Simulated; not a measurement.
Input file for the program:

Input:
```yaml
crystal:
  lattice:
    - [0.0, 3.9795291683, 3.9795291683]
    - [3.9795291683, 0.0, 3.9795291683]
    - [3.9795291683, 3.9795291683, 0.0]
  atoms:
    - { symbol: Sr, position: [0.0, 0.0, 0.0] }
    - { symbol: Ti, position: [0.25, 0.25, 0.25] }
    - { symbol: O, position: [0.0, 0.0, 0.5] }
    - { symbol: O, position: [0.0, 0.5, 0.0] }
    - { symbol: O, position: [0.5, 0.0, 0.0] }
    - { symbol: Ba, position: [0.5, 0.5, 0.5] }
    - { symbol: Ti, position: [0.75, 0.75, 0.75] }
    - { symbol: O, position: [0.5, 0.5, 0.0] }
    - { symbol: O, position: [0.5, 0.0, 0.5] }
    - { symbol: O, position: [0.0, 0.5, 0.5] }
kpoints:
  mp_grid: { grid: [6, 6, 6] }
basis: { xc_grid: 2 }
hamiltonian:
  xc: pbe
  pseudopotentials: { kind: paw }
scf:
  occupations: { method: gaussian, width: 0.01 }
relax:
  f_tol: 0.01
  max_steps: 60
  cell: { stress_tol: 0.015 }
output: { eigenvalues: true }
```

Output (shortened):

```
Pseudopotential: Sr, paw, valence charge 10
Pseudopotential: Ti, paw, valence charge 12
Pseudopotential: O, paw, valence charge 6
Pseudopotential: Ba, paw, valence charge 10
Functional definition: PBE
Crystal: 10 atoms, lattice volume = 126.045 Å³
Basis set: ecut = 420 eV, 2445 PW (Γ), exchange–correlation on 80×80×80 points (8 copies of the dense FFT grid, shifted against one another)
Bands: 50, of which v1, the nominal top of the filled ones, is band 40 counted from 1 (39 counted from 0)
Symmetry: 48 space group operations
Space group: Fm-3m (ITA 225), of the structure as read, at distance tolerance 5.0e-5 Å
k-points: 16 of 216
SCF iter   1: F=—  HF=-17913.989350 eV  |F-HF|=—  |Δ(HF+E_count)|=         —  Δρ=1.85e-3  dr2=2.66e-3  ethr=1.77e-3  ⟨swp⟩=7.5  Hψ=3574  notcnv=0  defer=4
preconditioner: auto → Resta (q_TF=auto, 2.529 Å⁻¹)
SCF iter   2: F=—  HF=-17913.992292 eV  |F-HF|=—  |Δ(HF+E_count)|=   2.94e-3  Δρ=8.50e-4  dr2=4.08e-4  ethr=3.33e-6  ⟨swp⟩=3.1  Hψ=1775  notcnv=0  defer=39
SCF iter   3: F=—  HF=-17913.992568 eV  |F-HF|=—  |Δ(HF+E_count)|=   2.77e-4  Δρ=1.76e-4  dr2=4.42e-5  ethr=5.11e-7  ⟨swp⟩=2.6  Hψ=1298  notcnv=0  defer=39
SCF iter   4: F=—  HF=-17913.992572 eV  |F-HF|=—  |Δ(HF+E_count)|=   3.70e-6  Δρ=5.00e-5  dr2=4.63e-6  ethr=5.52e-8  ⟨swp⟩=2.3  Hψ=1072  notcnv=0  defer=39
SCF iter   5: F=—  HF=-17913.992571 eV  |F-HF|=—  |Δ(HF+E_count)|=   7.35e-7  Δρ=1.78e-5  dr2=4.43e-7  ethr=5.79e-9  ⟨swp⟩=2.4  Hψ=1203  notcnv=0  defer=39
SCF iter   6: F=-17913.992571 eV  HF=-17913.992571 eV  |F-HF|=5.03e-9  |Δ(HF+E_count)|=   1.12e-7  Δρ=4.38e-6  dr2=2.65e-8  ethr=1.25e-10  ⟨swp⟩=11.9  Hψ=4401  notcnv=0
SCF 1 converged in 6 iterations: F = -17913.992571 eV  dr2 = 2.65e-8
relax step   1: F+E_penalty+E_count = -17913.99257131 eV  Δ(F+E_penalty+E_count) = +0.000e0 eV  max|allowed force component| = 0.0 eV/Å  Δτ_max = 0.0000 Å  P = +0.002 GPa  Ω = 126.045 Å³  (6 SCF iters, dr2 threshold 1.00e-7 eV, accepted)
Crystal: 10 atoms, lattice volume = 126.045 Å³
iter 1 solved again at ethr=2.70e-7 eV; its pass at ethr=3.10e-3 eV (dr2=2.16e-4 eV) is discarded
SCF iter   1: F=—  HF=-17913.992569 eV  |F-HF|=—  |Δ(HF+E_count)|=         —  Δρ=4.82e-6  dr2=3.19e-8  ethr=2.70e-7  ⟨swp⟩=4.7  Hψ=5966  notcnv=0
preconditioner: auto → Resta (q_TF=auto, 2.529 Å⁻¹)
SCF iter   2: F=—  HF=-17913.992571 eV  |F-HF|=—  |Δ(HF+E_count)|=   2.38e-6  Δρ=2.85e-6  dr2=1.12e-8  ethr=3.98e-11  ⟨swp⟩=3.9  Hψ=2357  notcnv=0
SCF iter   3: F=—  HF=-17913.992571 eV  |F-HF|=—  |Δ(HF+E_count)|=   1.80e-9  Δρ=1.16e-6  dr2=2.39e-9  ethr=1.39e-11  ⟨swp⟩=2.8  Hψ=1419  notcnv=0
SCF iter   4: F=—  HF=-17913.992571 eV  |F-HF|=—  |Δ(HF+E_count)|=    0.00e0  Δρ=4.87e-7  dr2=3.23e-10  ethr=2.99e-12  ⟨swp⟩=2.1  Hψ=1195  notcnv=0
SCF iter   5: F=—  HF=-17913.992571 eV  |F-HF|=—  |Δ(HF+E_count)|=  8.73e-11  Δρ=1.96e-7  dr2=6.23e-11  ethr=1.00e-12  ⟨swp⟩=1.0  Hψ=800  notcnv=0
SCF iter   6: F=-17913.992571 eV  HF=-17913.992571 eV  |F-HF|=0.00e0  |Δ(HF+E_count)|=  1.82e-11  Δρ=2.62e-8  dr2=8.49e-13  ethr=1.00e-12  ⟨swp⟩=5.3  Hψ=4174  notcnv=0
SCF 2 converged in 6 iterations: F = -17913.992571 eV  dr2 = 8.49e-13
relax step   2: F+E_penalty+E_count = -17913.99257132 eV  Δ(F+E_penalty+E_count) = -9.302e-9 eV  max|allowed force component| = 0.0 eV/Å  Δτ_max = 0.0000 Å  P = +0.002 GPa  Ω = 126.045 Å³  stress off target by 2.03e-3 GPa  SCF on the basis re-selected at this …
basis re-selected at this cell: Δ(F+E_penalty+E_count) = -9.302e-9 eV, ΔP =  0.000 GPa vs the last step
the relaxation is at rest under the 48 symmetry operations that the run kept from its start: a minimum is not shown …
SCF converged after 6 iterations
Free energy (F): -17913.992571 eV
Harris-Foulkes:  -17913.992571 eV  (|F-HF|=0.00e0)
Internal energy: -17913.992571 eV  (E = F + TS)
E sigma→0 (E₀):  -17913.992571 eV
Fermi energy:    10.791426 eV
--- Per-component energies (eV) ---
  E_band       = -366.130471
  E_kinetic    = 2014.072768
  E_local      = -4528.707691  (includes V_loc(G=0)·N_el)
  E_nonlocal   = 551.156886
  E_hartree    = 1668.435247
  E_xc         = -987.063809
  E_vxc        = -1117.192736  (∫ρ·V_xc dr)
  E_paw        = -10957.593955  (= ΣΔE_a)
  E_vpaw       = -622.345253  (= ΣTr[D̂ρ^β])
  E_aug_tail   = 0.015053  (compensation charges beyond the density's cutoff)
  E_ewald      = -5674.307071
  E_smearing   =  0.000000  (= −TS)
  E_closure    =  0.000000  (closes the sum)
  Σ components = -17913.992571   (vs F -17913.992571, Δ=0.00e0)
  [band-id]    e_kinetic+e_local+e_nonlocal+2·e_hartree+e_vxc+e_vpaw+e_augmentation_tail = -366.130479   (vs E_band -366.130471, Δ=-8.31e-6)
--- Forces (eV/Å), atoms counted from 1 ---
  atom   1  Sr     0.00000000     0.00000000     0.00000000
  atom   2  Ti     0.00000000     0.00000000     0.00000000
  atom   3  O      0.00000000     0.00000000     0.00000000
  atom   4  O      0.00000000     0.00000000     0.00000000
  atom   5  O      0.00000000     0.00000000     0.00000000
  atom   6  Ba     0.00000000     0.00000000     0.00000000
  atom   7  Ti     0.00000000     0.00000000     0.00000000
  atom   8  O      0.00000000     0.00000000     0.00000000
  atom   9  O      0.00000000     0.00000000     0.00000000
  atom  10  O      0.00000000     0.00000000     0.00000000
  max |Σ_I F_I| component: 1.08e-19 eV/Å
--- Stress (GPa, compression-positive) ---
        0.002031       0.000000       0.000000
        0.000000       0.002031       0.000000
        0.000000       0.000000       0.002031
  P = ⅓ Tr σ = 0.0020 GPa (0.020 kbar)
--- Band table (eV; the first three rows and the last of 16) ---
  k-point 0: bands = ["-46.6649", "-46.6621", "-22.9829", "-22.9418", "-22.9418", "-22.9418", "-22.8925", "-22.8925", "-22.8925", "-14.5652", "-7.1600", "-6.3646", "-6.3646", "-6.0968", "-6.0968", "-6.0968", "-5.0955", "-5.0955", "-5.0955", "-0.2958", …
  k-point 1: bands = ["-46.6647", "-46.6623", "-22.9910", "-22.9385", "-22.9385", "-22.9379", "-22.8959", "-22.8959", "-22.8884", "-14.5593", "-7.1586", "-6.3675", "-6.3675", "-6.2822", "-6.1398", "-6.1398", "-5.0466", "-5.0466", "-4.9502", "-0.2419", …
  k-point 2: bands = ["-46.6642", "-46.6628", "-23.0061", "-22.9296", "-22.9296", "-22.9262", "-22.9050", "-22.9050", "-22.8849", "-14.5472", "-7.1097", "-6.6302", "-6.3663", "-6.3663", "-6.2240", "-6.2240", "-4.9568", "-4.9568", "-4.7204", "-0.1309", …
  k-point 15: bands = ["-46.6637", "-46.6633", "-23.0289", "-22.9460", "-22.9311", "-22.9039", "-22.8977", "-22.8897", "-22.8887", "-14.5322", "-7.2610", "-6.9404", "-6.3588", "-6.3231", "-6.3090", "-6.1576", "-4.7489", "-4.7481", "-4.7060", "0.1576", …
--- Relaxed structure (1 steps of the walk, 1 accepted, 1 SCFs on fresh bases) ---
  F+E_penalty+E_count = -17913.99257132 eV   max|allowed force component| = 0.0 eV/Å   (the final SCF, on the basis selected at the relaxed cell)
  cell:  # Å, volume = 126.0448 Å³
    - [0.0, 3.9795291683, 3.9795291683]
    - [3.9795291683, 0.0, 3.9795291683]
    - [3.9795291683, 3.9795291683, 0.0]
  atoms:
    - { symbol: Sr, position: [0.0, 0.0, 0.0] }
    - { symbol: Ti, position: [0.25, 0.25, 0.25] }
    - { symbol: O, position: [0.0, 0.0, 0.5] }
    - { symbol: O, position: [0.0, 0.5, 0.0] }
    - { symbol: O, position: [0.5, 0.0, 0.0] }
    - { symbol: Ba, position: [0.5, 0.5, 0.5] }
    - { symbol: Ti, position: [0.75, 0.75, 0.75] }
    - { symbol: O, position: [0.5, 0.5, 0.0] }
    - { symbol: O, position: [0.5, 0.0, 0.5] }
    - { symbol: O, position: [0.0, 0.5, 0.5] }
```

Cost: around 8 core-seconds (rough) on shared cores.

The start of the workflow was typed in or built on a structure type; neither database checked (COD, Materials Project) lists it. Its standing as an ambient phase is unchecked. The PBE relaxation kept the symmetry of its start; its stability against distortions is not shown here. The run is not spin-polarised. Scalar-relativistic: spin–orbit coupling is off unless named, which matters more the heavier the elements.

Potentials: the later of the program's two PAW sets.

The program is a plane-wave DFT code.
